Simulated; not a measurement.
ZnCu2SnS4 in space group Pmn2_1 (No. 31; Pearson symbol oP16) at seven volumes, plane-wave PAW r²SCAN, shape and atoms relaxed at each. One row is withheld.

| V (Å³/atom) | P (GPa) | gap on the k-mesh (eV) |
|---|---|---|
| 18.043 | 8.98 | 0.68 |
| 18.638 | 5.46 | 0.58 |
| 19.233 | 2.49 | 0.48 |
| 19.828 | 0.00 | 0.39 |
| 20.423 | -2.11 | 0.31 |
| 21.017 | -3.87 | 0.23 |
| 21.612 | ? | ? |

**Question.** Fit the shown pressures and predict the withheld one.

**Answer.** P = (3/2)B₀(x^(7/2) − x^(5/2))[1 + (3/4)(B′ − 4)(x − 1)] with x = (V₀/V)^(2/3). Least squares on the six rows gives V₀ = 19.827 Å³/atom, B₀ = 76.2 GPa, B′ = 4.71. At V = 21.612, x = 0.9442 and P = -5.36 GPa. The run itself gave -5.35 GPa.

**Question.** Do the same for the gap.

**Answer.** A parabola in y = ln(V/V₀) gives E_g = 0.39 + (-2.9)y + (2)y² eV; at y = 0.0862 that is 0.16 eV. The run gave 0.16 eV.

The first step of the workflow began from a Materials Project structure, measured or hypothetical; the Crystallography Open Database copy checked does not list it. With Zn and Sn taken as one species the cell has the higher symmetry Pmc2_1, so it may be an ordered model of a mixed-site phase. It is not the phase usual at ambient conditions (space group No. 82). Symmetry was held in the r²SCAN relaxation; its stability against distortions is not shown here. No spin polarisation was allowed. Spin–orbit coupling is left out wherever it is not named.

Potentials: the later of the program's two PAW sets.
